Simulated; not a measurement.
# E(q) of MnCo (Pm-3m)

The source of the geometry is a structure from the Materials Project; atoms and cell stay fixed.

Common settings: PBE, 12×12×12 k mesh, Fermi–Dirac smearing of 0.1 eV. PAW means the program on its default frozen-core files; LAPW is all-electron LAPW. Site moments are integrated in spheres about the atoms, whose radii differ between the methods.

The reference run was typed so:

```yaml
crystal:
  lattice:
    - [2.8536, 0.0, 0.0]
    - [0.0, 2.8536, 0.0]
    - [0.0, 0.0, 2.8536]
  atoms:
    - { symbol: Mn, position: [0.0, 0.0, 0.0], spin: 2.8, spin_axis: [1.0, 0.0, 0.0] }
    - { symbol: Co, position: [0.5, 0.5, 0.5], spin: 1.3, spin_axis: [1.0, 0.0, 0.0] }
magnetization:
  noncollinear: true
  spin_spiral: { q: [0.0, 0.0, 0.0] }
kpoints:
  mp_grid: { grid: [12, 12, 12] }
scf:
  occupations: { method: fermi_dirac, width: 0.1 }
  lower_state_search: "off"
hamiltonian:
  xc: pbe
  pseudopotentials: { kind: paw }
output:
  eigenvalues: false
```

Command: `dft run input.yaml --threads 2 --pin off --max-ram 5120MiB --backend cpu --events-out ev --progress --plain --runs-dir out`

The input for «spiral at 1 of the way from Γ to X» by LAPW differs from it in these lines, output keys apart:

```diff
-  spin_spiral: { q: [0.0, 0.0, 0.0] }
+  spin_spiral: { q: [0.0, 0.5, 0.0] }
-  pseudopotentials: { kind: paw }
+  pseudopotentials: { kind: all_electron, lapw: { basis_error: 0.001 } }
```

Flat spirals without spin–orbit coupling: moments start in the xy plane and turn about z by q·R from cell to cell, and their directions inside a cell are free. q runs from Γ to X = (0.000, 0.500, 0.000) in reciprocal cell vectors. Energies count from each method's run at q = 0. Each q is a vector of the k mesh, and the mesh is shifted by q/2 where needed, so that both spin components are sampled on the same points as at q = 0. In the program a GGA is taken by the program's default for non-collinear spins.

```csv
fraction of Γ–X,q (1/Å),ΔF PAW (meV/cell),ΔF LAPW (meV/cell),"largest moment, PAW (μB)"
0.000,0.000,0.0,0.0,2.76
0.167,0.183,+12.4,–,2.75
0.333,0.367,+47.7,+48.1,2.75
0.500,0.550,?,–,2.75
0.667,0.734,?,–,2.76
0.833,0.917,+251.5,–,2.76
1.000,1.101,+333.4,+338.2,2.77
```

Give the missing entry: row "0.667", column "ΔF PAW (meV/cell)".

+171.4.

Fill in "ΔF PAW (meV/cell)" for the row "0.500".

+102.3.

q = 0 is the lowest point of the line, so the state at q = 0 is stable against these spirals.

The line ends at half a reciprocal vector. Fit ΔF(f) = A₁(1 − cos πf) + A₂(1 − cos 2πf) to the PAW points, leaving out f = 0.167. What does it give?

A₁ = +154.1 and A₂ = -29.2 meV/cell, with a worst miss of 25.1 meV. At f = 0.167 the fit gives +6.1 meV against the computed +12.4. 

The runs typed with the search for lower states off end where their start leads. The magnetic state is the one that this cell and start allow. It needn't be the compound's measured order, which may need a larger cell or be absent.

Timing: 10 timed runs behind this (inputs of 2 atoms) took 23 s to 6.1 min of wall time each (median 54 s), on 2 threads of Arm Neoverse V1. The hosts were shared, so the times are rough. The program was a development build.
